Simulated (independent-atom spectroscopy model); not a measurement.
**Cs₂MgCl₄: electron backscattering and penetration**

Material: Cs₂MgCl₄, density 2.931 g/cm³ (from a DFT-relaxed cell). Simulated by single-scattering Monte Carlo in a thick homogeneous target (6000 tracks per energy, so values carry statistical noise): Dirac partial-wave elastic cross sections of free atoms and continuous slowing down by the Joy-Luo formula, without straggling or secondary electrons. Tracks are followed down to 3 % of the beam energy or 100 eV, whichever is larger.

Beam tilt 30° from the normal.

```
beam (keV)  backscatter coefficient  mean exit energy / beam energy  depth holding 99 % of tracks (nm)  median deposition depth (nm)  radius holding 90 % of exits (nm)
         5                     0.37                            0.72                                330                            97                                190
        25                     0.39                            0.73                               4500                          1300                               2600
        30                     0.39                            0.73                               6000                          1800                               3600
```

Run: 2.2 s of CPU time on 1 thread of Intel(R) Xeon(R) Processor @ 2.60GHz (shared host), peak memory 0.87 GiB.
